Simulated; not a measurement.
# CuAu-type PaMn

The computed numbers are results of PBEsol, scalar-relativistic (collinear spin) in a plane-wave PAW code at 420 eV, Γ-centred 10×10×8 mesh, 0.05 eV Gaussian smearing. The datasets are the program's generated set soft_2.

```cif
data_structure
_symmetry_space_group_name_H-M 'P 1'
_symmetry_Int_Tables_number 1
_cell_length_a 2.8955
_cell_length_b 2.8955
_cell_length_c 4.2047
_cell_angle_alpha 90.000
_cell_angle_beta 90.000
_cell_angle_gamma 90.000
_cell_volume 35.25
loop_
_atom_site_label
_atom_site_type_symbol
_atom_site_fract_x
_atom_site_fract_y
_atom_site_fract_z
_atom_site_occupancy
Pa1 Pa 0.00000 0.00000 0.00000 1
Mn1 Mn 0.50000 0.50000 0.50000 1
```

The structure was built from a prototype; whether the compound forms in it isn't claimed.

Magnetic state: ferromagnetic, site spin moments Pa -0.24; Mn 2.11 μB.

The cell is relaxed to zero pressure at this level.

Path: Γ–X–M–Γ–Z–R–A–Z | X–R | M–A, with Γ = (0.000, 0.000, 0.000), X = (0.000, 0.500, 0.000), M = (0.500, 0.500, 0.000), Z = (0.000, 0.000, 0.500), R = (0.000, 0.500, 0.500), A = (0.500, 0.500, 0.500) in reciprocal vectors of the calculation's cell.

Question: Is it a metal or an insulator, and if it has a gap, where are the band edges on this path?

Answer: A metal: bands cross the Fermi level.

Levels between -5 and 3 eV from the Fermi level at the path's named points:
```tsv
point	spin	below E_F (eV)	above E_F (eV)
Γ	up	-3.96 -3.44 -1.44 -1.44 -0.79 -0.45	0.45 0.80 1.13 1.57 1.57 2.57 2.66 2.66
Γ	down	-3.52 -2.91	0.23 0.31 0.31 0.33 0.67 1.44 1.44 1.63 2.19 2.49 2.58 2.58
X	up	-2.90 -2.27 -1.86 -1.81 -1.74 -1.51 -1.42 -0.08	0.25 1.00 1.37 2.50 2.83 2.93
X	down	-2.14 -1.99 -1.84 -1.32 -0.42 -0.24	0.06 0.50 1.31 1.56 1.63 2.78 2.94 2.96
M	up	-3.66 -3.59 -3.59	0.08 0.10 0.27 0.27 0.68 2.22 2.22 2.83
M	down	-2.67 -2.67 -2.38	0.11 0.28 0.28 1.88 2.13 2.13 2.25 2.67 2.99
Z	up	-3.12 -3.09 -2.90 -1.69 -1.12 -1.12 -0.86 -0.82	1.09 1.62 1.62 1.70 2.28 2.71
Z	down	-3.14 -2.26 -1.88 -1.88 -0.35	0.59 0.59 1.32 1.32 1.51 1.51 2.23 2.26 2.90
R	up	-5.00 -3.10 -1.81 -1.66 -1.42 -0.55	0.58 0.64 0.79 1.03 1.31 1.78 2.68
R	down	-4.65 -2.13 -0.63 -0.33	0.25 0.46 0.60 0.92 0.95 1.38 1.73 2.21 2.55
A	up	-4.33 -2.36 -2.18 -2.01 -2.01 -1.72 -1.72	0.08 1.21 1.67 1.67 2.60 2.60 2.65
A	down	-4.34 -1.65 -1.65 -1.44 -0.67 -0.67 -0.63	1.84 1.84 1.88 2.21 2.69 2.69 2.71 2.99
```

No spin–orbit coupling, a notable omission for heavy elements. The run wasn't fully tested for a lower electronic state. Site moments are of spin, integrated over atomic spheres.

The run behind this (2 atoms in its input, 2 SCF iterations) took 18 s (wall time) on 4 threads (processor not recorded). The program was a development build.
